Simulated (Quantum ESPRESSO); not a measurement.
# Where does Ge sit best among Si sites?

The results below are calculated, not measured. They come from pw.x of Quantum ESPRESSO 7.5, a plane-wave density functional program, with PseudoDojo standard norm-conserving files (v0.5 for PBE, v0.4.1 for LDA and PBEsol). The cells are made up: elements, strain and atom displacements were drawn at random, and nothing was relaxed. There is no spin polarisation, spin-orbit coupling or dispersion term.

The cell has 8 sites of a zincblende or diamond lattice. Sites 1 to 4 hold X X X X; sites 5 to 8 hold As N empty Si. Cell vectors in Å: (5.141, 0.014, 0.077); (0.014, 5.057, -0.066); (0.077, -0.066, 5.139). Settings: PBE, cutoff 1143 eV, 6 x 6 x 6 k mesh shifted by half a step, Fermi-Dirac smearing of 0.1 eV.

In each run one of the sites marked X holds Ge and the others hold Si; cell and positions stay the same. E is the free energy of the cell.

| site of the guest | first shell | mean distance (Å) | E above the lowest (eV) | P (GPa) | force on the guest (eV/Å) |
| --- | --- | --- | --- | --- | --- |
| 1 | AsNSi | 2.107 | 0.551 | 10.16 | 8.813 |
| 2 | AsNSi | 2.301 | 0.000 | 9.40 | 5.696 |
| 3 | AsNSi | 2.205 | 0.166 | 9.59 | 5.126 |
| 4 | AsNSi | 2.262 | 0.033 | 9.48 | 4.745 |

A rerun of one of these cells at 1437 eV and k mesh 8 x 8 x 8 moved values by no more than 0.002 eV in the cell's energy, 0.05 GPa in stress and 0.007 eV/Å in force.

## Reading the table

Site 2 is lowest, by 0.033 eV, over three times the rerun's bound. A straight line of energy against the mean distance has a slope of -2.9 ± 0.5 eV/Å, so the guest costs less on the roomier sites. The positions are random and not relaxed, so the differences hold for this frozen cell and are not site preferences of a real crystal.